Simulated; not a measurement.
A run. Input:

Input:
```yaml
crystal:
  lattice:
    - [5.4747018917, 0.0, 0.0]
    - [0.0, 3.7834691249, 0.0]
    - [-1.2826802893, 0.0, 9.6657552439]
  atoms:
    - { symbol: Zr, position: [0.2856208442, 0.25, 0.6526143041] }
    - { symbol: Zr, position: [0.7143791558, 0.75, 0.3473856959] }
    - { symbol: Se, position: [0.1130351927, 0.75, 0.8227852984] }
    - { symbol: Se, position: [0.8869648073, 0.25, 0.1772147016] }
    - { symbol: Se, position: [0.5407810436, 0.75, 0.8203834517] }
    - { symbol: Se, position: [0.4592189564, 0.25, 0.1796165483] }
    - { symbol: Se, position: [0.2375247344, 0.75, 0.447712058] }
    - { symbol: Se, position: [0.7624752656, 0.25, 0.552287942] }
kpoints:
  mp_grid: { grid: [5, 7, 3] }
hamiltonian:
  xc: r2scan
  pseudopotentials: { kind: paw }
scf:
  occupations: { method: gaussian, width: 0.01 }
relax:
  f_tol: 0.01
  max_steps: 60
  cell: { stress_tol: 0.008 }
output: { eigenvalues: true }
```

Output (shortened):

```
Pseudopotential: Zr, paw, valence charge 12
Pseudopotential: Se, paw, valence charge 16
Functional definition: r2SCAN
Crystal: 8 atoms, lattice volume = 200.210 Å³
Basis set: ecut = 500 eV, 5067 PW (Γ), exchange–correlation on 160×120×288 points (64 copies of the dense FFT grid, shifted against one another)
Bands: 72, of which v1, the nominal top of the filled ones, is band 60 counted from 1 (59 counted from 0)
Symmetry: 4 space group operations
Space group: P21/m (ITA 11), of the structure as read, at distance tolerance 5.9e-5 Å
k-points: 32 of 105
SCF 1 converged in 8 iterations: F = -41268.702156 eV  dr2 = 4.10e-8
relax step   1: F+E_penalty+E_count = -41268.70215617 eV  Δ(F+E_penalty+E_count) = +0.000e0 eV  max|allowed force component| = 9.734e-3 eV/Å  Δτ_max = 0.0000 Å  P = -0.023 GPa  Ω = 200.210 Å³  (8 SCF iters, dr2 threshold 1.00e-7 eV, accepted)
Crystal: 8 atoms, lattice volume = 200.101 Å³
Basis set: ecut = 500 eV, 5055 PW (Γ), exchange–correlation on 160×120×288 points (64 copies of the dense FFT grid, shifted against one another)
SCF 2 converged in 6 iterations: F = -41268.702092 eV  dr2 = 6.13e-9
relax step   2: F+E_penalty+E_count = -41268.70209224 eV  Δ(F+E_penalty+E_count) = +6.393e-5 eV  max|allowed force component| = 2.319e-2 eV/Å  Δτ_max = 0.0053 Å  P = +0.046 GPa  Ω = 200.101 Å³  energy of the carried Pulay correction = +1.570e-5 eV  (6 SCF …
Crystal: 8 atoms, lattice volume = 200.177 Å³
SCF 3 converged in 10 iterations: F = -41268.702225 eV  dr2 = 6.75e-13
relax step   3: F+E_penalty+E_count = -41268.70222454 eV  Δ(F+E_penalty+E_count) = -6.837e-5 eV  max|allowed force component| = 2.371e-3 eV/Å  Δτ_max = 0.0016 Å  P = -0.003 GPa  Ω = 200.177 Å³  energy of the carried Pulay correction = +4.778e-6 eV  (10 SCF iters, accepted)
Crystal: 8 atoms, lattice volume = 200.228 Å³
Basis set: ecut = 500 eV, 5059 PW (Γ), exchange–correlation on 160×120×288 points (64 copies of the dense FFT grid, shifted against one another)
SCF 4 converged in 7 iterations: F = -41268.702217 eV  dr2 = 1.39e-10
relax step   4: F+E_penalty+E_count = -41268.70221705 eV  Δ(F+E_penalty+E_count) = +7.497e-6 eV  max|allowed force component| = 2.346e-3 eV/Å  Δτ_max = 0.0015 Å  P = +0.010 GPa  Ω = 200.228 Å³  energy of the carried Pulay correction = -2.744e-6 eV  (7 SCF …
Crystal: 8 atoms, lattice volume = 200.214 Å³
SCF 5 converged in 6 iterations: F = -41268.702221 eV  dr2 = 1.57e-10
relax step   5: F+E_penalty+E_count = -41268.70222133 eV  Δ(F+E_penalty+E_count) = -4.281e-6 eV  max|allowed force component| = 2.760e-4 eV/Å  Δτ_max = 0.0006 Å  P = -0.002 GPa  Ω = 200.214 Å³  energy of the carried Pulay correction = -6.271e-7 eV  (6 SCF …
Crystal: 8 atoms, lattice volume = 200.214 Å³
SCF 6 converged in 6 iterations: F = -41268.702219 eV  dr2 = 6.95e-13
relax step   6: F+E_penalty+E_count = -41268.70221872 eV  Δ(F+E_penalty+E_count) = +2.612e-6 eV  max|allowed force component| = 2.768e-4 eV/Å  Δτ_max = 0.0000 Å  P = -0.002 GPa  Ω = 200.214 Å³  stress off target by 2.70e-3 GPa  SCF on the basis re-selected at …
SCF converged after 6 iterations
Stability not checked: this state was not tested for a lower state beside it, because too few of the mixer's solves of this state at the end of the SCF gave a …
Free energy (F): -41268.702219 eV
Harris-Foulkes:  -41268.702219 eV  (|F-HF|=7.28e-12)
Internal energy: -41268.702219 eV  (E = F + TS)
E sigma→0 (E₀):  -41268.702219 eV
Fermi energy:    9.019172 eV
--- Per-component energies (eV) ---
  E_band       = -2643.557111
  E_kinetic    = 1376.610149
  E_local      = -17196.025080  (includes V_loc(G=0)·N_el)
  E_nonlocal   = -3415.120998
  E_hartree    = 8256.874275
  E_xc         = -903.669747
  E_vxc        = -1059.062055  (∫ρ·V_xc dr)
  E_paw        = -17490.958297  (= ΣΔE_a)
  E_vpaw       = 1080.718018  (= ΣTr[D̂ρ^β])
  E_aug_tail   = -0.001235  (compensation charges beyond the density's cutoff)
  E_vtau       = 55.575529  (kinetic-family band-sum trace: ∫τ·v_τ [+ j·A + Jᵃ·Aᵃ] dr)
  E_ewald      = -11885.493181
  E_core_change = -10.918105  (= ΣΔE_core)
  E_smearing   =  0.000000  (= −TS)
  E_closure    =  0.000000  (closes the sum)
  Σ components = -41268.702219   (vs F -41268.702219, Δ=0.00e0)
--- Forces (eV/Å), atoms counted from 1 ---
  atom   1  Zr     0.00011110     0.00000000     0.00025862
  atom   2  Zr    -0.00011110     0.00000000    -0.00025862
  atom   3  Se     0.00013637     0.00000000    -0.00003668
  atom   4  Se    -0.00013637     0.00000000     0.00003668
  atom   5  Se    -0.00027679     0.00000000    -0.00011426
  atom   6  Se     0.00027679     0.00000000     0.00011426
  atom   7  Se    -0.00001174     0.00000000     0.00022926
  atom   8  Se     0.00001174     0.00000000    -0.00022926
  max |Σ_I F_I| component: 0.0 eV/Å
--- Stress (GPa, compression-positive) ---
       -0.002583       0.000000      -0.000353
        0.000000      -0.002701       0.000000
       -0.000353       0.000000      -0.001529
  P = ⅓ Tr σ = -0.0023 GPa (-0.023 kbar)
--- Band table (eV; the first three rows and the last of 32) ---
  k-point 0: bands = ["-42.2932", "-42.2923", "-40.0281", "-40.0280", "-39.9304", "-39.9304", "-39.9254", "-39.9254", "-39.9174", "-39.9174", "-39.8921", "-39.8921", "-39.8808", "-39.8807", "-39.7138", "-39.7137", "-39.7100", "-39.7099", "-39.7022", …
  k-point 1: bands = ["-42.2932", "-42.2923", "-40.0281", "-40.0280", "-39.9304", "-39.9304", "-39.9254", "-39.9254", "-39.9174", "-39.9174", "-39.8921", "-39.8921", "-39.8808", "-39.8807", "-39.7138", "-39.7137", "-39.7100", "-39.7099", "-39.7022", …
  k-point 2: bands = ["-42.2920", "-42.2913", "-40.0280", "-40.0280", "-39.9304", "-39.9304", "-39.9254", "-39.9254", "-39.9175", "-39.9175", "-39.8921", "-39.8921", "-39.8808", "-39.8807", "-39.7137", "-39.7136", "-39.7099", "-39.7098", "-39.7022", …
  k-point 31: bands = ["-42.2872", "-42.2871", "-40.0245", "-40.0245", "-39.9334", "-39.9334", "-39.9244", "-39.9244", "-39.9170", "-39.9170", "-39.8930", "-39.8930", "-39.8819", "-39.8819", "-39.7132", "-39.7132", "-39.7094", "-39.7094", "-39.7021", …
--- Relaxed structure (5 steps of the walk, 4 accepted, 1 SCFs on fresh bases) ---
  F+E_penalty+E_count = -41268.70221872 eV   max|allowed force component| = 2.768e-4 eV/Å   (the final SCF, on the basis selected at the relaxed cell)
  cell:  # Å, volume = 200.2137 Å³
    - [5.479109005373192, 0.0, -0.00029391629653855497]
    - [0.0, 3.781272710745853, -1.7395744590977176e-19]
    - [-1.2842317602282562, -4.291244058715208e-19, 9.663822639385621]
  atoms:
    - { symbol: Zr, position: [0.28563685888288787, 0.25000000000000006, 0.6525917044085178] }
    - { symbol: Zr, position: [0.714363141117112, 0.7500000000000001, 0.3474082955914823] }
    - { symbol: Se, position: [0.1132188652427723, 0.7500000000000001, 0.8227194833515632] }
    - { symbol: Se, position: [0.8867811347572278, 0.25000000000000006, 0.177280516648437] }
    - { symbol: Se, position: [0.5405570823561345, 0.7500000000000001, 0.8204264460774389] }
    - { symbol: Se, position: [0.4594429176438653, 0.25000000000000006, 0.17957355392256144] }
    - { symbol: Se, position: [0.23748360287489015, 0.7500000000000001, 0.44754402284659905] }
    - { symbol: Se, position: [0.7625163971251099, 0.25000000000000006, 0.552455977153401] }
```

Cost: around 6 core-minutes (rough) on shared cores.

Space group P2_1/m. The first step of the workflow began from a Materials Project structure, measured or hypothetical; the Crystallography Open Database files this formula in space group No. 11, but the cells were not matched. Whether it is the stable phase at ambient conditions was not checked. Symmetry was held in the r²SCAN relaxation; its stability against distortions is not shown here. The run is not spin-polarised. A crystal of weakly bound layers computed without a dispersion correction: the cell and the soft elastic constants depend strongly on that. Scalar-relativistic: spin–orbit coupling is off unless named, which matters more the heavier the elements.

Potentials: the later of the program's two PAW sets.

The program is a plane-wave DFT code.
